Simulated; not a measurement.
# Structure search for La2TiF

Theory: DFT PBE, scalar-relativistic, plane waves, PAW. Settings: cutoff 420 eV, Γ-centred meshes spaced at most about 0.3 Å⁻¹, and about 0.25 Å⁻¹ or finer for metals (2π included), Gaussian smearing. Spin is collinear in cells that carry moments; the others ran without spin or lost their moments.

Formation energies are uncorrected and refer to the elements' standard structures at the same level (F₂ as a molecule).

All energies are static (0 K, no zero-point motion). The comparison covers the computed candidates alone. In P4/mmm at 23.5 Å³/atom an odd number of electrons in the primitive cell allows no gap without spin; a larger cell or a magnetic state could open one. Another magnetic order may lie lower.

Invented guesses were relaxed alike, and ends that match in structure, energy and magnetic state were merged. ΔE counts from the first row. Coordination counts La or Ti atoms around F (for each partner element, those within 1.25 times its shortest distance or 1.15 times the sum of covalent radii, where it is the nearest in units of that sum or under 1.3; a plus sign parts groups by distance over the sum of covalent radii). The ends were matched against large subsets of the Crystallography Open Database and the Materials Project, so a missing match doesn't prove that a structure is unreported.

```
#           reached from  type and space group  atoms  Å³/atom  coordination  ΔE (meV/atom)  gap on mesh (eV)           moments  in databases
1  Fe2PtRh type (P4/mmm)      P4/mmm (No. 123)      4     23.5           F 8              0              0.00              none      no match
2   ZnFeSb2 type (P-3m1)       P-3m1 (No. 164)      4     25.6         F 2+6             28              0.00  parallel, 0.7 μB      no match
3            random cell      P4/mmm (No. 123)      4     28.2           F 6            177              0.00              none      no match
```

The lowest: Space group P4/mmm (No. 123), tetragonal, a = 3.325 Å, c = 8.516 Å. La is surrounded by 4 F at 3.06 Å, 4 Ti at 3.29 Å, 4 La at 3.32 Å and 1 La at 3.91 Å; around Ti lie 8 La at 3.29 Å and 4 Ti at 3.32 Å; F has 8 La at 3.06 Å and 4 F at 3.32 Å. Its energy over the elements is −0.79 eV/atom. Whether it is stable depends on the other phases of the system, which aren't compared here. An observed structure of this formula, if there is one, may be missing.

```xyz
4
Lattice="3.3247 0.0000 0.0000 0.0000 3.3247 0.0000 0.0000 0.0000 8.5165" Properties=species:S:1:pos:R:3 pbc="T T T"
La    1.6624    1.6624    6.5614
La    1.6624    1.6624    1.9550
Ti    0.0000    0.0000    4.2582
F     0.0000    0.0000    0.0000
```

The second: Space group P-3m1 (No. 164), trigonal, a = 5.475 Å, c = 3.949 Å. La has 3 F at 3.27 Å, 3 Ti at 3.36 Å, 3 La at 3.58 Å and 5 La at 3.90–3.95 Å; Ti is surrounded by 2 F at 1.97 Å and 6 La at 3.36 Å; F is surrounded by 2 Ti at 1.97 Å and 6 La at 3.27 Å. Counting La or Ti atoms around F, the first has F 8 and the second has F 2+6. Cells relaxed within their symmetry can be saddle points. Some types were kept out of the candidates beforehand, so the set may lack a known form.
